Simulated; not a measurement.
Input and command of a plane-wave DFT calculation:

```yaml
crystal:
  lattice:
    - [3.96034437, 0.0, 0.0]
    - [0.0, 3.96034437, 0.0]
    - [0.0, 0.0, 3.96034437]
  atoms:
    - { symbol: Ta, position: [0.5, 0.5, 0.5] }
    - { symbol: O, position: [0.0, 0.5, 0.5] }
    - { symbol: O, position: [0.5, 0.5, 0.0] }
    - { symbol: O, position: [0.5, 0.0, 0.5] }
basis:
  ecutwfc: 500
kpoints:
  mp_grid: { grid: [10, 10, 10] }
hamiltonian:
  xc: r2scan
scf:
  occupations: { method: gaussian, width: 0.1 }
  lower_state_search: "off"
output:
  forces: true
  stress: true
  eigenvalues: true
magnetization:
  spin_polarized: true
  initial_magnetization: 5.25
  spin_locking: { lock_magnetization: hard }
```

```bash
dft run input.yaml --threads 1 --pin off --max-ram 2560MiB --backend cpu --events-out ev --progress --plain --runs-dir out
```

Processor: Intel(R) Xeon(R) Platinum 8259CL CPU @ 2.50GHz (Skylake/Cascade Lake), 1 thread, on a host shared with other jobs.

Estimate time, memory and problem size.

About 31 s on 1 thread of Intel(R) Xeon(R) Platinum 8259CL CPU @ 2.50GHz (Skylake/Cascade Lake), on a shared host, peak memory 0.61 GiB. It solves 23 bands at 56 k points (the mesh reduced by symmetry) with about 1575 plane waves, in 15 SCF iterations.
